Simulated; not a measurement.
ZnS:
Space group P6₃/mmc (No. 194); a = b = 3.6245 Å, c = 5.9147 Å, α = β = 90.00°, γ = 120.00°

```csv
atom,site,symmetry,x,y,z
Zn,2a,-3m.,0.0000,0.0000,0.0000
S,2c,-6m2,0.3333,0.6667,0.2500
```

Relaxed at zero pressure with PBE in a plane-wave PAW code.

Task: The volume is raised by 3 % and shape and atoms relax at that volume. What pressure results, and how do the axes share the change?

Result: -2.4 GPa; a 1.1 %, b 1.1 %, c 0.8 %; the energy rises by 4 meV/atom.

Task: The gap sampled on the k-mesh is 0.41 eV before. And after?

Result: 0.43 eV.

Task: Give the new structure.

Result: 
Space group P6₃/mmc (No. 194); a = 3.663 Å, b = 3.663 Å, c = 5.965 Å, α = 90.00°, β = 90.00°, γ = 120.00°

```tsv
atom	site	symmetry	x	y	z
Zn	2a	-3m.	0.0000	0.0000	0.0000
S	2c	-6m2	0.3333	0.6667	0.2500
```

The phase is kept; no other phase was compared at this pressure.

Space group P6_3/mmc (NiAs type). The start of the workflow was typed in or built on a structure type; neither database checked (COD, Materials Project) lists it. It is not the phase usual at ambient conditions (space group No. 186, 216). Symmetry was held in the PBE relaxation; whether a distortion lowers the energy is not shown.

Potentials: the later of the program's two PAW sets.
